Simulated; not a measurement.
Q: Each is relaxed and computed with r²SCAN (plane waves, PAW). Which alone has a direct gap?
A. CdO, rock salt
B. MgSe, rock salt
C. AgBr, rock salt
D. NaBr, rock salt

A: D, NaBr, rock salt. NaBr: gap 4.98 eV (direct); AgBr: gap 1.29 eV (indirect); CdO: gap 0.09 eV (indirect); MgSe: gap 2.48 eV (indirect). All cells were relaxed under the symmetry of their starts (and spin orders); stability against distortions was not tested throughout. Rows with no word on spin ran without spin polarisation. Scalar-relativistic: spin–orbit coupling is off unless named, which matters more the heavier the elements.

Potentials: the later of the program's two PAW sets.
